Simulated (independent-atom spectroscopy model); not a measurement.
Simulated ion backscattering from a thin film (Rutherford cross sections with L'Ecuyer screening, mean atomic weights, no energy loss or resonances); ideal resolution, and atoms about as light as the ion give no peak. Conditions: 0.3 MeV ¹H ions, scattering angle 165°.

Question: Which composition gives this spectrum?

```csv
energy (keV),relative intensity
234.1,13.4
271.8,31.5
286.7,37.5
288.5,100.0
```

In this model the signal per atom, relative to the largest, is 0.0336 for the peak at 234.1, 0.210 for the peak at 271.8, 0.749 for the peak at 286.7, 1.00 for the peak at 288.5.

A. SrCa₃Ru₄O₁₂
B. Sr₃Ca₃Ru₄O₁₄
C. SrCaRu₂O₆
D. SrCa₃Ru₂O₈

Answer: D. Assignments: 234.1 O, 271.8 Ca, 286.7 Sr, 288.5 Ru. Intensity over signal per atom gives O 13.4/0.0336 ≈ 400, Ca 31.5/0.210 ≈ 150, Sr 37.5/0.749 ≈ 50, Ru 100.0/1.00 ≈ 100, in the ratio 8 : 3 : 1 : 2.
